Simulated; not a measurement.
Input and command of a calculation (plane waves; scalar-relativistic PAW potentials unless the input names others):

```yaml
crystal:
  lattice:
    - [4.975129, 0.008764, -0.56496]
    - [0.004998, 5.943399, 1.19832]
    - [-0.597222, 1.098104, 4.802131]
  atoms:
    - { symbol: Ti, position: [0.1493717693, 0.4633163741, 0.0714122994] }
    - { symbol: Ti, position: [0.7457851053, 0.5427165647, 0.3952342375] }
    - { symbol: Si, position: [0.9645934579, 0.919361422, 0.060192339] }
    - { symbol: Si, position: [0.5059971366, 0.1541920834, 0.5255680366] }
    - { symbol: Si, position: [0.4101594214, 0.9050119688, 0.9995028585] }
    - { symbol: Si, position: [0.6703025437, 0.7042136477, 0.7832922682] }
    - { symbol: Si, position: [0.2650028474, 0.574100392, 0.5397842632] }
    - { symbol: Si, position: [0.6441552495, 0.2752520656, 0.0353436363] }
    - { symbol: W, position: [0.9927644497, 0.997993444, 0.5203683175] }
basis:
  ecutwfc: 420
kpoints:
  mp_grid: { grid: [6, 6, 6] }
hamiltonian:
  xc: scan0x
scf:
  occupations: { method: gaussian, width: 0.1 }
  max_iter: 100
output:
  forces: true
  eigenvalues: true
  stress: true
```

```bash
dft run input.yaml --threads 2 --pin off --max-ram 4096MiB --backend cpu --events-out ev --progress --plain --runs-dir out
```

What is wrong with this input?

The program refuses it, because of an unknown functional (hamiltonian.xc: "pbe" → "scan0x"). With the sound run's settings it is accepted.

Abridged log:
```
Error: YAML parse error: error: line 21 column 7: hamiltonian.xc: unknown variant `scan0x`, expected one of `lda`, `lda-pw`, `pw92`, `pbe`, `pbesol`, `rpbe`, `revpbe`, `blyp`, `pbe0`, `revpbe0`, `b3lyp`, `b3lyp5`, `hse06`, `wpbeh`, `hiss`, `lc_wpbe`, `cam_b3lyp`, `hf`, `r2scan`, `r2scanh`, `r2scan0`, `r2scan50`
  --> <input>:21:7
   |
19 |   mp_grid: { grid: [6, 6, 6] }
20 | hamiltonian:
21 |   xc: scan0x
   |       ^ hamiltonian.xc: unknown variant `scan0x`, expected one of `lda`, `lda-pw`, `pw92`, `pbe`, `pbesol`, `rpbe`, `revpbe`, `blyp`, `pbe0`, `revpbe0`, `b3lyp`, `b3lyp5`, `hse06`, `wpbeh`, `hiss`, `lc_wpbe`, `cam_b3lyp`, `hf`, `r2scan`, `r2scanh`, `r2scan0`, `r2scan50`
22 | scf:
23 |   occupations: { method: gaussian, width: 0.1 }
   |
```